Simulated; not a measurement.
Starting cell, ScOF (space group P4/nmm):

```yaml
crystal:
  lattice:
    - [3.53561, 0.00000, 0.00000]
    - [0.00000, 3.53561, 0.00000]
    - [0.00000, 0.00000, 10.05564]
  atoms:
    - { symbol: Sc, position: [0.50000, 0.00000, 0.35446] }
    - { symbol: Sc, position: [0.50000, 0.00000, 0.85446] }
    - { symbol: Sc, position: [0.00000, 0.50000, 0.14554] }
    - { symbol: Sc, position: [0.00000, 0.50000, 0.64554] }
    - { symbol: O, position: [0.00000, 0.00000, 0.25000] }
    - { symbol: O, position: [0.00000, 0.00000, 0.75000] }
    - { symbol: O, position: [0.50000, 0.50000, 0.25000] }
    - { symbol: O, position: [0.50000, 0.50000, 0.75000] }
    - { symbol: F, position: [0.50000, 0.50000, 0.00000] }
    - { symbol: F, position: [0.50000, 0.50000, 0.50000] }
    - { symbol: F, position: [0.00000, 0.00000, 0.00000] }
    - { symbol: F, position: [0.00000, 0.00000, 0.50000] }
```

The atoms are displaced by Q × the pattern below (from a DFPT mode at Z = (0.0, 0.0, 0.5), largest move 1; Q in Å), at fixed cell. (q is in reciprocal vectors of the primitive cell; the cell shown is doubled to hold the pattern.)

```csv
atom,x,y,z
O5,0.000,0.000,-1.000
O6,0.000,0.000,1.000
O7,0.000,0.000,1.000
O8,0.000,0.000,-1.000
```

Atoms not listed stay in place.

The numbers are results of LDA (plane waves to 420 eV, PAW, scalar-relativistic), not measurements. k mesh 9×9×4 (Γ-centred), Fermi-Dirac smearing 0.05 eV. The energy includes the smearing's −TS. ScOF is run without spin polarisation. ScOF was relaxed with its symmetry unable to fall, and this structure is a saddle, not a minimum: DFPT gives it an imaginary mode (124i cm⁻¹) at (0.5, 0.5, 0.0). The PAW data are the program's earlier set. This structure of ScOF comes from the Materials Project and wasn't matched to a measured cell, so whether it has been observed is unchecked. The zero of ΔE is the undisplaced structure.

```csv
Q (Å),ΔE (eV/cell)
-0.280,1.629
-0.187,0.691
-0.093,0.167
0.000,0.000
0.093,0.167
0.187,0.691
0.280,1.629
```

Task: Which DFPT wavenumber at Z = (0.0, 0.0, 0.5) belongs to this mode?
A. 513 cm⁻¹
B. 309 cm⁻¹
C. 401 cm⁻¹
D. 57 cm⁻¹

Result: C, 401 cm⁻¹. The curvature of the scan gives 401 cm⁻¹

(A displaced cell: forces are minus the slopes of the energy, force constants its curvatures, and phonons follow from these.)
